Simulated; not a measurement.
## ZnS in Fm-3m

```cif
data_S4Zn4
_chemical_formula_sum 'Zn4 S4'
_space_group_name_H-M_alt 'Fm-3m'
_space_group_IT_number 225
_space_group_name_Hall '-F 4 2 3'
_cell_length_a 4.96641
_cell_length_b 4.96641
_cell_length_c 4.96641
_cell_angle_alpha 90.000
_cell_angle_beta 90.000
_cell_angle_gamma 90.000
loop_
_atom_site_label
_atom_site_type_symbol
_atom_site_symmetry_multiplicity
_atom_site_Wyckoff_symbol
_atom_site_fract_x
_atom_site_fract_y
_atom_site_fract_z
_atom_site_occupancy
Zn1 Zn 4 a 0.00000 0.00000 0.00000 1
S1 S 4 b 0.50000 0.50000 0.50000 1
```

Decompose the zone-centre vibrations into irreducible representations and say which are IR or Raman active.

Point group m-3m, 2 atoms in the primitive cell, 6 modes. Γ = 2T1u. Acoustic: T1u. IR active: T1u. Raman active: none. Silent: none. (Labels as in phonopy's character tables, standard setting.)

Cell and atoms are relaxed ones (LDA, not spin-polarised, no dispersion term). The cell is a decorated prototype, which may or may not be a known phase. (spglib and pymatgen; tolerance 0.01 Å.)
